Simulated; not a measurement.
Li:
```xyz
3
Lattice="1.5280 0.8822 7.4997 -1.5280 0.8822 7.4997 0.0000 -1.7644 7.4997" Properties=species:S:1:pos:R:3 pbc="T T T"
Li     0.0000     0.0000    17.4989
Li     0.0000     0.0000     5.0004
Li     0.0000     0.0000     0.0000
```

Relaxed with PBEsol. Special points in fractions of this cell's reciprocal vectors: Γ (0.000, 0.000, 0.000); T (0.500, 0.500, 0.500); H2 (0.824, 0.176, 0.500); H0 (0.500, -0.176, 0.176); L (0.500, 0.000, 0.000); S0 (0.338, -0.338, 0.000); S2 (0.662, 0.000, 0.338); F (0.500, 0.000, 0.500).

### Question
List the band energies nearest the Fermi level at these points for plane-wave PAW PBEsol.

### Answer
In eV from the Fermi level; about four levels below and three above (degenerate sets whole), none deeper than 8.9 eV; points with the same levels are listed once.

| k | below | above |
|---|---|---|
| Γ | -3.57 -1.61 -1.61 | 5.68 5.68 12.91 12.91 |
| T | -3.07 -3.07 -0.02 | 2.91 10.51 10.52 |
| H2 | – | 1.51 1.83 2.17 |
| L | -0.06 | 0.83 1.05 3.75 |
| S0 | – | 1.51 1.97 2.17 |
| F | – | 0.24 0.32 1.18 |

Space group R-3m (9R (Sm type)). The first step of the workflow began from a Materials Project structure, measured or hypothetical; the Crystallography Open Database files this formula in space group No. 166, but the cells were not matched. It is not the phase usual at ambient conditions (space group No. 229). The PBEsol relaxation kept the symmetry of its start; its stability against distortions is not shown here.

Potentials: the earlier of the program's two PAW sets. The files were generated under PBE; for other functionals the program regenerates the frozen cores, and for LDA and PBEsol the local potential too.
